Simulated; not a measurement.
Question: Monolayer Sc$_{2}$CS$_{2}$ (M2XT2 MXene (fcc sites)-type, P-3m1 in the vacuum cell, 5 atoms) is relaxed with DFT-PBE with PAW potentials. What in-plane lattice and thickness result?

Answer: a = 3.510 Å; 5.59 Å between the outermost nuclei.

Electronic character: metallic. Work function: 6.84 eV. Highest zone-centre frequency: 379 cm⁻¹. Dynamical stability at Γ: no clearly imaginary mode.

The layer was typed in or built on a layer type; whether it exists free-standing was not checked. The cell was relaxed with PBE under the symmetry of its start. No spin polarisation was allowed. As this level gives no gap, phonon frequencies hold no LO–TO term and depend on the k-mesh and smearing (Fermi–Dirac, 0.1 eV here).

Potentials: the later of the program's two PAW sets.
